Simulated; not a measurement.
# Data sheet: TiSeS (DFT)

TiSeS:
```xyz
3
Lattice="3.4802 0.0000 0.0000 -1.7401 3.0139 0.0000 0.0000 0.0000 6.7107" Properties=species:S:1:pos:R:3 pbc="T T T"
Ti     0.0000     2.0093     6.6155
Se     1.7401     1.0046     1.5262
S      0.0000     0.0000     5.2798
```

Space group P3m1 (No. 156); conventional cell a = 3.4802 Å, b = 3.4802 Å, c = 6.7107 Å, α = 90.00°, β = 90.00°, γ = 120.00°.

Method: PBE (plane waves, PAW). Structure relaxed to zero pressure with the same functional. Other levels are named where they apply.

### Cell and energy

```json
{
 "volume_per_atom": "23.46 Å³",
 "density": "3.75 g/cm³",
 "Formation energy from the elements (no fitted shifts)": "-1.22 eV/atom"
}
```

### Electronic structure

```json
{
 "electronic_character": "metallic (no gap)",
 "Density of states at the Fermi level": "0.22 states/eV per atom (mean over ±0.08 eV)"
}
```

The workflow started from a Materials Project entry (that database holds measured and hypothetical structures alike); the Crystallography Open Database copy checked does not list it. Whether it is the stable phase at ambient conditions was not checked. The cell was relaxed with PBE under the symmetry of its start; its stability against distortions is not shown here. No spin polarisation was allowed. A crystal of weakly bound layers computed without a dispersion correction: the cell and the soft elastic constants depend strongly on that. The references are the lowest solids computed at this level, not always the standard phases. Spin–orbit coupling is left out wherever it is not named.

Potentials: the earlier of the program's two PAW sets.
